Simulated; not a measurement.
LaNbN3 (cubic perovskite, space group No. 221), a = b = c = 4.063 Å, α = β = γ = 90.00°.

Relaxed with PBEsol.

Question: Decompose the optical modes at the zone centre into irreducible representations, and say which are infrared and Raman allowed.

Answer: Point group m-3m: Γ_opt = 3T1u + T2u. Infrared: T1u. Raman: none.

Question: Assign frequencies (DFPT, PBEsol (plane waves, PAW)).

Answer: T1u 239i, T2u 135i, T1u 108, T1u 623 cm⁻¹.

Space group Pm-3m (cubic perovskite). The start of the workflow was typed in or built on a structure type; neither database checked (COD, Materials Project) lists it. Whether it is the stable phase at ambient conditions was not checked. The PBEsol relaxation kept the symmetry of its start. At this level the phase is dynamically unstable (imaginary phonons). The workflow began spin-polarised and lost its moments. As this level gives no gap, phonon frequencies hold no LO–TO term and depend on the k-mesh and smearing (Fermi–Dirac, 0.1 eV here). Spin–orbit coupling is left out wherever it is not named.

Potentials: the earlier of the program's two PAW sets. The files were generated under PBE; for other functionals the program regenerates the frozen cores, and for LDA and PBEsol the local potential too.
